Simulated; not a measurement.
TiO$_{2}$:
```yaml
crystal:
  lattice:
    - [-1.88894, 1.88894, 4.79178]
    - [1.88894, -1.88894, 4.79178]
    - [1.88894, 1.88894, -4.79178]
  atoms:
    - { symbol: Ti, position: [0.50000, 0.50000, 0.00000] }
    - { symbol: Ti, position: [0.25000, 0.75000, 0.50000] }
    - { symbol: O, position: [0.29272, 0.29272, 0.00000] }
    - { symbol: O, position: [0.04272, 0.54272, 0.50000] }
    - { symbol: O, position: [0.45728, 0.95728, 0.50000] }
    - { symbol: O, position: [0.70728, 0.70728, 0.00000] }
```

x, y and z are the axes in which the lattice vectors are written.

Problem. Give the high-frequency dielectric tensor and the Born effective charge tensors of the independent atoms from DFPT, plane-wave PAW r²SCAN.

Solution. 
ε∞:
```
6.16  0.00  0.00
0.00  6.16  0.00
0.00  0.00  5.72
```
Z* of atom 1 (Ti), rows: field, columns: displacement, in e:
```
6.43  0.00  0.00
0.00  6.43  0.00
0.00  0.00  5.66
```
Z* of atom 3 (O), rows: field, columns: displacement, in e:
```
-5.30   0.00   0.00
 0.00  -1.13   0.00
 0.00   0.00  -2.83
```

Space group I4_1/amd (anatase). Symmetry was held in the r²SCAN relaxation; of distortions, only those at the zone centre were tested. No spin polarisation was allowed.

Potentials: the later of the program's two PAW sets.
